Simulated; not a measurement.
A plane-wave DFT run (scalar-relativistic PAW potentials unless the input names others): input and command.

```yaml
crystal:
  lattice:
    - [0.0, 5.5319423093, 5.5319423093]
    - [5.5319423093, 0.0, 5.5319423093]
    - [5.5319423093, 5.5319423093, 0.0]
  atoms:
    - { symbol: CSx, position: [0.75, 0.75, 0.7499118024] }
    - { symbol: Cs, position: [0.25, 0.25, 0.2499118024] }
    - { symbol: Cs, position: [0.5, 0.5, 0.4979945286] }
    - { symbol: Ga, position: [0.0, 0.0, 0.0095866887] }
    - { symbol: Cl, position: [0.7820135128, 0.2179864872, 0.213338947] }
    - { symbol: Cl, position: [0.2136839408, 0.2136839408, 0.7816685189] }
    - { symbol: Cl, position: [0.2093813944, 0.7906186056, 0.7859710654] }
    - { symbol: Cl, position: [0.2179864872, 0.7820135128, 0.213338947] }
    - { symbol: Cl, position: [0.7906186056, 0.2093813944, 0.7859710654] }
    - { symbol: Cl, position: [0.7863160592, 0.7863160592, 0.2090364005] }
basis:
  ecutwfc: 420
kpoints:
  mp_grid: { grid: [4, 4, 4] }
hamiltonian:
  xc: pbesol
scf:
  occupations: { method: gaussian, width: 0.05 }
  max_iter: 60
output:
  forces: true
  eigenvalues: true
  stress: true
```

```bash
dft run input.yaml --threads 2 --pin off --max-ram 5120MiB --backend cpu --events-out ev --progress --plain --runs-dir out
```

What will the program do with this input?

The program refuses it, because of an unknown element (crystal.atoms[0].symbol: "Cs" → "CSx"). With the sound run's settings it is accepted.

Abridged log:
```
Error: YAML parse error: error: line 7 column 17: `CSx` is not an element symbol (H … Og, case-exact)
 --> <input>:7:17
  |
5 |     - [5.5319423093, 5.5319423093, 0.0]
6 |   atoms:
7 |     - { symbol: CSx, position: [0.75, 0.75, 0.7499118024] }
  |                 ^ `CSx` is not an element symbol (H … Og, case-exact)
8 |     - { symbol: Cs, position: [0.25, 0.25, 0.2499118024] }
9 |     - { symbol: Cs, position: [0.5, 0.5, 0.4979945286] }
  |
```